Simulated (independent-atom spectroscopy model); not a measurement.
## Angle-resolved photoemission from 8.9 nm ZnSe on InP

Model calculation of the angle-resolved photoelectron peak ratio of a uniform film on a substrate, with effective attenuation lengths from TPP-2M inelastic mean free paths (nominal band gaps) corrected for elastic scattering by the single-scattering albedo, Dirac-Hartree-Slater cross sections, magic-angle geometry in the dipole approximation. Angles are from the surface normal. Film ZnSe (4.95 g/cm³) on InP (4.81 g/cm³), photon energy 1486.7 eV, peaks Zn 2p3/2 (film) and In 3d5/2 (substrate).

Attenuation lengths: 0.901 nm for the film peak in the film, 1.71 nm for the substrate peak in the film and 1.98 nm in the substrate.

The ratio is R = R∞·[1 − exp(−d/(L_f cos θ))]/exp(−d/(L_s cos θ)), with L_f and L_s the first two lengths and R∞ = 0.6837 the ratio of the bulk signals, which holds the third.

```
emission angle (°)  film/substrate ratio
                 0                   124
                10                   134
                20                   172
                30                   276
```
